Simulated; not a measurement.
An input:

Input:
```yaml
crystal:
  lattice:
    - [-2.51, 2.51, 2.51]
    - [2.51, -2.51, 2.51]
    - [2.51, 2.51, -2.51]
  atoms:
    - { symbol: Ba, position: [0.0, 0.0, 0.0] }
kpoints:
  mp_grid: { grid: [9, 9, 9] }
hamiltonian:
  xc: r2scan
  dispersion: d4
  pseudopotentials: { kind: paw }
scf:
  occupations: { method: gaussian, width: 0.1 }
relax:
  f_tol: 0.02
  max_steps: 150
  cell: {}
output: { eigenvalues: true }
```

Question: How many symmetry operations and irreducible k-points will the run report?

Answer: 48 operations, 35 of 729 k-points.

Question: With a cutoff of 500 eV, how many plane waves at Γ?

Answer: 1553.

It took very roughly 19 core-seconds on shared server cores.

Space group Im-3m (bcc (W type)). Symmetry was held in the r²SCAN+D4 relaxation. The pairwise dispersion correction was not fitted to metals. Scalar-relativistic: spin–orbit coupling is off unless named, which matters more the heavier the elements.

Potentials: the later of the program's two PAW sets.

The program is a plane-wave DFT code.
